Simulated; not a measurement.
# NiAs-type RaTe

Method: PBEsol, scalar-relativistic; no spin polarisation; PAW, 600 eV, 6×6×4 k-mesh, Gaussian smearing of 0.05 eV. The datasets are the program's generated set soft_2.

```cif
data_structure
_symmetry_space_group_name_H-M 'P6_3/mmc'
_symmetry_Int_Tables_number 194
_cell_length_a 4.9424
_cell_length_b 4.9424
_cell_length_c 8.6858
_cell_angle_alpha 90.000
_cell_angle_beta 90.000
_cell_angle_gamma 120.000
_cell_volume 183.74
loop_
_atom_site_label
_atom_site_type_symbol
_atom_site_symmetry_multiplicity
_atom_site_Wyckoff_symbol
_atom_site_fract_x
_atom_site_fract_y
_atom_site_fract_z
_atom_site_occupancy
Ra1 Ra 2 a 0.00000 0.00000 0.00000 1
Te1 Te 2 c 0.33333 0.66667 0.25000 1
```

This is a trial structure: the heavier alkaline earths' oxides and chalcogenides take the rock-salt structure.

The cell above was scaled in volume, and shape and atoms were relaxed at each volume within its symmetry. Energies are counted from the cell above.

The cell is relaxed to zero pressure at this level.

| V (Å³/atom) | ΔE (meV/atom) | P (GPa) | gap on the mesh (eV) |
| --- | --- | --- | --- |
| 44.10 | ? | ? | ? |
| 45.02 | 1.6 | 0.60 | 1.80 |
| 45.94 | 0.0 | -0.02 | 1.83 |
| 46.85 | 1.7 | -0.57 | 1.86 |
| 47.77 | 6.4 | -1.06 | 1.88 |

Q: Fill in the withheld row.

A: ΔE (meV/atom): 6.9, P (GPa): 1.27, gap on the mesh (eV): 1.77.

Q: What do the points give for the equilibrium volume, the bulk modulus and its pressure derivative (third-order Birch–Murnaghan)?

A: V0 = 45.91 Å³/atom, B0 = 29 GPa, B0′ isn't fixed: the energies give 3.5, and a fit of the pressures differs by over 0.35.

B0·V0 = 28.8 GPa × 45.91 Å³ = 8.25 eV/atom sets the scale: near the minimum ΔE ≈ ½ B0 V0 x², with x = V/V0 − 1, and a pressure of 0.29 GPa squeezes the volume by about 1 %. At the ends of the curve: x = −4.0 % predicts 6.5 meV/atom and the run gives 6.9; x = +4.0 % predicts 6.8 meV/atom and the run gives 6.4. The curve is steeper than the parabola on the compressed side and flatter on the expanded side: the bulk modulus rises with pressure.

Kohn–Sham gaps of semilocal functionals lie under measured ones, often by a third or more. Spin–orbit coupling, which matters for such heavy elements, is left out.

Wall time of the runs with 4 atoms in the input, where recorded: PBEsol fixed-volume relaxation (4 runs), 20 to 28 s each; PBEsol single point, 57 s. They ran on 4 threads (processor not recorded). Launch command: `dft run input.yaml --threads 4 --pin off --max-ram 4096MiB --backend cpu --events-out ev --progress --plain --runs-dir out`. This isn't a like-for-like benchmark. The program was a development build.
